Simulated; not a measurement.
Zn₃GaNO₃:
```yaml
crystal:
  lattice:
    - [3.25343, 0.00000, 0.00000]
    - [-1.62672, 2.81755, 0.00000]
    - [0.00000, 0.00000, 10.36913]
  atoms:
    - { symbol: Ga, position: [0.33333, 0.66667, 0.01271] }
    - { symbol: N, position: [0.33333, 0.66667, 0.18875] }
    - { symbol: Zn, position: [0.66667, 0.33333, 0.24585] }
    - { symbol: O, position: [0.66667, 0.33333, 0.44452] }
    - { symbol: Zn, position: [0.33333, 0.66667, 0.49177] }
    - { symbol: O, position: [0.33333, 0.66667, 0.69114] }
    - { symbol: Zn, position: [0.66667, 0.33333, 0.73657] }
    - { symbol: O, position: [0.66667, 0.33333, 0.93839] }
```

Relaxed with PBEsol. Special points in fractions of this cell's reciprocal vectors: Γ (0.000, 0.000, 0.000); M (0.500, 0.000, 0.000); K (0.333, 0.333, 0.000); A (0.000, 0.000, 0.500); L (0.500, 0.000, 0.500); H (0.333, 0.333, 0.500).

Task: List the band energies nearest the Fermi level at these points for the unnamed program at the PBEsol level (PAW).

Result: In eV from the Fermi level; about four levels below and three above (degenerate sets whole), none deeper than 8.9 eV; points with the same levels are listed once.

```
k                          below           above
-  -----------------------------  --------------
Γ        -1.83 -1.62 -1.62 -1.32  0.16 0.16 1.16
M        -2.96 -2.87 -2.49 -1.24  2.00 3.44 4.02
K        -3.35 -2.94 -2.56 -2.55  3.81 3.84 5.09
A  -2.20 -2.20 -1.62 -1.62 -0.40  0.16 0.16 0.51
L        -2.94 -2.82 -2.41 -1.25  1.95 3.32 4.19
H        -3.20 -2.98 -2.72 -2.70  3.81 3.82 5.18
```

Space group P3m1. The start of the workflow was typed in or built on a structure type; neither database checked (COD, Materials Project) lists it. Its standing as an ambient phase is unchecked. Symmetry was held in the PBEsol relaxation; of distortions, only those at the zone centre were tested. Scalar-relativistic: spin–orbit coupling is off unless named, which matters more the heavier the elements.

Potentials: the earlier of the program's two PAW sets. The files were generated under PBE; for other functionals the program regenerates the frozen cores, and for LDA and PBEsol the local potential too.
